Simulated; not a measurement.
This cell of MgTl (CsCl type) is off equilibrium:

```
CELL_PARAMETERS angstrom
      7.38520     0.00000     0.00000
      3.69260     3.69260     0.00000
      0.00000     0.00000     3.69260
ATOMIC_POSITIONS crystal
  Mg 0.00000 0.00000 0.98646
  Mg 0.50000 0.00000 0.01354
  Tl 0.00000 0.50000 0.50000
  Tl 0.50000 0.50000 0.50000
```

These are PBE (plane waves to 420 eV, PAW, scalar-relativistic) values and carry that method's errors. k mesh 13×13×13 (Γ-centred), Fermi-Dirac smearing 0.05 eV. Compression counts positive. With partly filled bands, energies and forces of such displacements shift with the k mesh and the smearing. MgTl was relaxed with its symmetry unable to fall. Spin-orbit coupling is left out, though Tl is heavy.

**Question.** Predict the force on every atom, in eV/Å.

**Answer.** 
```json
[
 {"atom": "Mg1", "Fx": "0.000", "Fy": "0.000", "Fz": "0.074"},
 {"atom": "Mg2", "Fx": "0.000", "Fy": "0.000", "Fz": "-0.074"},
 {"atom": "Tl3", "Fx": "0.000", "Fy": "0.000", "Fz": "0.000"},
 {"atom": "Tl4", "Fx": "0.000", "Fy": "0.000", "Fz": "0.000"}
]
```

(For displaced atoms, the force is minus the slope of the energy, and its curvature is a force constant, which sets phonon frequencies.)
